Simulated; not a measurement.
**ZrTi3C4 and its competing phases**

The calculation used an electronic-structure code, DFT PBE, scalar-relativistic, plane waves, PAW. Settings: cutoff 420 eV, Γ-centred meshes spaced at most about 0.3 Å⁻¹, and about 0.25 Å⁻¹ or finer for metals (2π included), Gaussian smearing. No spin polarisation.

The zero of energy is the elements' standard structures at the same level; no fitted shifts are applied.

All energies are static (0 K, no zero-point motion). The reference form of C is held partly by dispersion forces, which this level lacks.

The competitors are the elements and 10 reference phases of this chemical system (from databases or known types, among them Ti2C, Ti3C2, Ti8C5, TiC, Zr10C9, ZrC, ZrTi, ZrTi2), relaxed at the same level; other known phases may be missing.

The candidate was reached from: Zr and Ti ordered on rock salt sites.

```
Zr Ti C
1.0
     3.14948    0.00000    0.00000
     0.00000    3.14948    0.00000
     0.00000    0.00000    8.85671
Zr Ti C
1 3 4
Direct
  0.00000 0.00000 0.50000
  0.00000 0.00000 0.00000
  0.50000 0.50000 0.24071
  0.50000 0.50000 0.75929
  0.00000 0.00000 0.23979
  0.50000 0.50000 0.50000
  0.00000 0.00000 0.76021
  0.50000 0.50000 0.00000
```

Q: Is it stable, and against what?

A: Not stable. Its formation energy is -0.771 eV/atom. The lowest competing mixture at this composition is this:

```json
{"phase": "TiC", "space group": "Fm-3m (No. 225)", "source": "textbook type", "share of atoms": "0.7500", "ΔE_f (eV/atom)": "-0.831"}
{"phase": "ZrC", "space group": "Fm-3m (No. 225)", "source": "textbook type", "share of atoms": "0.2500", "ΔE_f (eV/atom)": "-0.858"}
```

The mixture lies at -0.838 eV/atom, and the candidate lies 67 meV/atom above it. The candidate matches no cell in the subsets of the Crystallography Open Database and the Materials Project at hand. It is metastable at best. Checks: no imaginary mode on a 2×2×1 q mesh.
